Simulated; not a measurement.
An input (plane waves, PAW) for PaS (zincblende structure) that has something wrong with it:

```yaml
crystal:
  lattice:
    - [0.0, 3.080097582, 3.080097582]
    - [3.080097582, 0.0, 3.080097582]
    - [3.080097582, 3.080097582, 0.0]
  atoms:
    - { symbol: PAx, position: [0.0, 0.0, 0.0], spin: 2.0 }
    - { symbol: S, position: [0.25, 0.25, 0.25] }
basis:
  ecutwfc: 420
  ecutrho_ratio: 4
kpoints:
  mp_grid: { grid: [10, 10, 10] }
hamiltonian:
  xc: pbe
scf:
  occupations: { method: gaussian, width: 0.05 }
  max_iter: 100
output:
  forces: true
  stress: true
magnetization:
  spin_polarized: true
```

Launched as:
```sh
dft run input.yaml --threads 2 --pin off --max-ram 3072MiB --backend cpu --events-out ev --progress --plain --runs-dir out
```

Task: What is wrong with it?

Result: An unknown element. Against the sound input: crystal.atoms[0].symbol: "Pa" → "PAx" (the cap on iterations is only a precaution).

What the program printed:

```
Error: YAML parse error: error: line 7 column 17: `PAx` is not an element symbol (H … Og, case-exact)
```

The input was refused before any iteration.  The run before the change (PBE, 420 eV, 10×10×10 mesh) gave:

```tsv
run	P (GPa)	gap on the mesh (eV)	cell moment (μB)	largest force component (eV/Å)
sound	0.0	metal	1.04	0.000
```

The two runs also differ in their start: the sound one had the moments 0.74, 0.00 μB typed, and went on from the state of an earlier run.

This is a trial structure: such lanthanide and actinide compounds mostly take the rock-salt structure.
